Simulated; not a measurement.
InPd₃N:
```yaml
crystal:
  lattice:
    - [4.17948, 0.00000, 0.00000]
    - [0.00000, 4.17948, 0.00000]
    - [0.00000, 0.00000, 4.17948]
  atoms:
    - { symbol: In, position: [0.00000, 0.00000, 0.00000] }
    - { symbol: Pd, position: [0.00000, 0.50000, 0.50000] }
    - { symbol: Pd, position: [0.50000, 0.00000, 0.50000] }
    - { symbol: Pd, position: [0.50000, 0.50000, 0.00000] }
    - { symbol: N, position: [0.50000, 0.50000, 0.50000] }
```

Relaxed with r²SCAN.

Question: Give the Bader charges and basin volumes of the independent atoms, r²SCAN (plane waves, PAW).

Answer: 

```tsv
atom	Bader charge (e)	Bader volume (Å³)
In1	+0.73	17.1
Pd2	+0.08	16.0
N5	-0.98	7.9
```

Space group Pm-3m (anti-perovskite). The start of the workflow was typed in or built on a structure type; neither database checked (COD, Materials Project) lists it. Its standing as an ambient phase is unchecked. The cell was relaxed with r²SCAN under the symmetry of its start; whether a distortion lowers the energy is not shown. The run is not spin-polarised.

Potentials: the earlier of the program's two PAW sets. The files were generated under PBE; for other functionals the program regenerates the frozen cores, and for LDA and PBEsol the local potential too.
